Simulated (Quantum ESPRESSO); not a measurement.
K₂LiAlH₆, space group Fm-3m (No. 225):

```
CELL_PARAMETERS angstrom
      0.00000     3.88035     3.88035
      3.88035     0.00000     3.88035
      3.88035     3.88035     0.00000
ATOMIC_POSITIONS crystal
  K  0.75000 0.75000 0.75000
  K  0.25000 0.25000 0.25000
  Li 0.50000 0.50000 0.50000
  Al 0.00000 0.00000 0.00000
  H  0.76696 0.23304 0.23304
  H  0.23304 0.76696 0.76696
  H  0.23304 0.76696 0.23304
  H  0.76696 0.23304 0.76696
  H  0.23304 0.23304 0.76696
  H  0.76696 0.76696 0.23304
```
The cell was made here from a computed Materials Project entry: H5 and its equivalents moved by 0.04 Å along (1.00, 0.00, 0.00), space group kept. The parent is K2LiAlH6 in Fm-3m; whether this form has been observed was not checked. Stability against distortions was not tested.

```
site  Wyckoff letter  site symmetry
----  --------------  -------------
K                  c           -43m
Li                 b           m-3m
Al                 a           m-3m
H                  e            4mm
```

Cores are frozen. Against all-electron runs on small test molecules, this scheme's |Vzz| missed by −3 to +1 % on H.

### Question
Where does symmetry force the field gradient to vanish or to be axial, and what does a PBE PAW density (pw.x of a modified build of Quantum ESPRESSO, JTH datasets) with the all-electron reconstruction of Petrilli and co-workers give?

### Answer
```json
[
 {"site": "K", "by symmetry": "vanishes (cubic site)", "Vzz (a.u.)": "0", "η_Q": "–"},
 {"site": "Li", "by symmetry": "vanishes (cubic site)", "Vzz (a.u.)": "0", "η_Q": "–"},
 {"site": "Al", "by symmetry": "vanishes (cubic site)", "Vzz (a.u.)": "0", "η_Q": "–"},
 {"site": "H", "by symmetry": "axial, η = 0 (an axis of order 3 or more)", "Vzz (a.u.)": "0.054", "η_Q": "0.00"}
]
```
